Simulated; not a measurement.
GdZnSi:
```
GdZnSi
1.0
    4.10619     0.00000     0.00000
   -2.05309     3.55606     0.00000
    0.00000     0.00000     4.11555
Gd Zn Si
1 1 1
Direct
  0.66667   0.33333   0.00000
  0.33333   0.66667   0.50000
  0.00000   0.00000   0.50000
```
The run started spin-polarised and ended ferromagnetic, with a final moment of -7.39 μB per cell, so ↓ is the majority spin.

Relaxed with r²SCAN. Special points in fractions of this cell's reciprocal vectors: Γ (0.000, 0.000, 0.000); M (0.500, 0.000, 0.000); K (0.333, 0.333, 0.000); A (0.000, 0.000, 0.500); L (0.500, 0.000, 0.500); H (0.333, 0.333, 0.500).

**Question.** List the band energies nearest the Fermi level at these points for r²SCAN in a plane-wave PAW code.

**Answer.** In eV from the Fermi level; about four levels below and three above (degenerate sets whole), none deeper than 8.9 eV; points with the same levels are listed once.

| k | below | above |
|---|---|---|
| Γ ↑ | -7.59 -0.87 -0.87 -0.68 | 0.21 1.10 1.56 1.56 |
| M ↑ | -6.07 -1.58 -0.98 -0.36 | 1.42 1.63 1.71 |
| K ↑ | -6.59 -5.55 -4.29 -0.47 | 0.67 1.52 1.53 |
| A ↑ | -7.66 -7.66 -7.22 -4.54 | 0.02 0.02 1.28 1.28 |
| L ↑ | -5.06 -2.46 -2.03 -0.67 | 1.44 1.72 1.75 1.75 |
| H ↑ | -5.75 -2.77 -1.79 -0.28 | 1.65 1.67 1.71 |
| Γ ↓ | -1.16 -1.16 -0.72 -0.55 | 1.98 2.96 2.96 |
| M ↓ | -5.34 -1.49 -1.29 -1.12 | 2.42 3.36 3.70 |
| K ↓ | -5.36 -5.36 -5.27 -4.63 -0.60 | 0.16 1.98 2.25 |
| A ↓ | -5.37 -5.37 -5.34 -5.07 | 0.27 0.27 0.95 0.95 |
| L ↓ | -4.92 -2.67 -2.42 -1.43 | 2.50 3.98 4.02 |
| H ↓ | -5.29 -3.08 -2.14 -1.13 | 3.13 4.12 4.15 |

Space group P-6m2. The first step of the workflow began from a Materials Project structure, measured or hypothetical; the Crystallography Open Database copy checked does not list it. With Zn and Si taken as one species the cell has the higher symmetry P6/mmm, so it may be an ordered model of a mixed-site phase. Its standing as an ambient phase is unchecked. The cell was relaxed with r²SCAN under the symmetry of its start; whether a distortion lowers the energy is not shown. The final state is ferromagnetic, chosen from 5 collinear starts compared on coarse meshes (ties went to the first, and starts can fall back to one state). An antiferromagnetic order in a doubled cell, q = (1 1 1)/2, came out practically level with it, so ferromagnetism is not a proven ground state. Caveat: open 4f shells can settle in a state that is not the lowest. Other orbital occupations within this spin state were not tried. No Hubbard U is applied. Scalar-relativistic: spin–orbit coupling is off unless named, which matters more the heavier the elements.

Potentials: the later of the program's two PAW sets.
